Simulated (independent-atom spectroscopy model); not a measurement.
X-ray reflectivity of TiO₂ / SiC

Model calculation of the specular X-ray reflectivity by Parratt recursion with Névot-Croce roughness and Henke factors; no beam divergence or background; θ is the grazing angle of incidence, not 2θ. Photon energy 17479.3 eV; layers from the top.

```csv
layer,density (g/cm³),thickness (nm),roughness of its top (nm)
TiO₂,3.76,8.21,0.14
SiC,3.21,substrate,0.12
```

```csv
θ (°),log₁₀ R
0.1,-0.01
0.15,-0.97
0.2,-1.70
0.25,-2.33
0.3,-2.71
0.35,-2.88
0.4,-3.07
0.45,-3.37
0.5,-3.67
0.55,-3.81
0.6,-3.85
0.65,-3.97
0.7,-4.20
0.75,-4.42
0.8,-4.48
0.85,-4.49
0.9,-4.58
0.95,-4.79
1,-4.97
1.05,-4.98
1.1,-4.97
1.15,-5.06
1.2,-5.25
1.25,-5.40
1.3,-5.40
1.35,-5.37
1.4,-5.46
1.45,-5.64
1.5,-5.78
1.55,-5.75
1.6,-5.72
1.65,-5.81
1.7,-5.99
1.75,-6.11
1.8,-6.07
1.85,-6.04
1.9,-6.13
1.95,-6.32
2,-6.42
2.05,-6.37
2.1,-6.34
2.15,-6.43
2.2,-6.62
2.25,-6.71
2.3,-6.65
2.35,-6.62
2.4,-6.72
2.45,-6.91
2.5,-6.99
2.55,-6.92
2.6,-6.89
2.65,-7.00
2.7,-7.19
2.75,-7.26
2.8,-7.18
2.85,-7.16
2.9,-7.27
2.95,-7.47
3,-7.53
3.05,-7.44
```

The reflectivity stays below one half from 0.15° on. Away from its ends the grid shows 8 minima deeper than 0.02 in log₁₀ R, and log₁₀ R is -7.4 at 3.05°.
